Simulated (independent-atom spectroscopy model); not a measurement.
Simulated for a thin foil from relativistic binary-encounter-Bethe cross sections with tabulated yields, Coster-Kronig feeding and branching; no absorption or detector response. Only a fixed set of main lines is modelled (Kα, Kβ; from Sc Lℓ, Lη, Lα, Lβ1-4,6,15, Lγ1-3; from Gd Mα and Mβ, which are rough), and Siegbahn partners within 80 eV are merged at their weighted mean. Lines under 0.5 % are left out. Conditions: 300 keV beam, spectrum up to 20 keV.

Problem. Which composition gives this spectrum?

```
energy (keV)  relative intensity
       1.792                 3.9
       1.876                 1.4
       2.042               100.0
       2.124                41.3
       2.171                0.63
       2.196                 6.6
       2.219                 1.2
       2.304                0.51
       2.377                 1.9
       2.503                0.96
       2.519                0.56
       2.696                50.7
       2.834                18.4
       2.906                 4.3
       3.001                 3.4
       3.144                 1.3
       3.364                0.74
      15.691                19.3
      15.775                37.0
      17.662                 9.2
      17.969                 1.3
```

In this model the signal per atom, relative to the largest, is 0.987 for the peak at 2.042, 1.00 for the peak at 2.696.

A. Zr₂Rh₃
B. Zr₂Rh
C. Zr₃Rh₅
D. Zr₃Rh

Solution. B. Assignments: 1.792 Zr Lℓ, 1.876 Zr Lη, 2.042 Zr Lα1,2, 2.124 Zr Lβ1, 2.171 Zr Lβ6, 2.196 Zr Lβ3,4, 2.219 Zr Lβ2,15, 2.304 Zr Lγ1, 2.377 Rh Lℓ, 2.503 Zr Lγ2,3, 2.519 Rh Lη, 2.696 Rh Lα1,2, 2.834 Rh Lβ1, 2.906 Rh Lβ3,4, 3.001 Rh Lβ2,15, 3.144 Rh Lγ1, 3.364 Rh Lγ2,3, 15.691 Zr Kα2, 15.775 Zr Kα1, 17.662 Zr Kβ1,3, 17.969 Zr Kβ2. Intensity over signal per atom gives Zr 100.0/0.987 ≈ 100, Rh 50.7/1.00 ≈ 51, in the ratio 2 : 1.
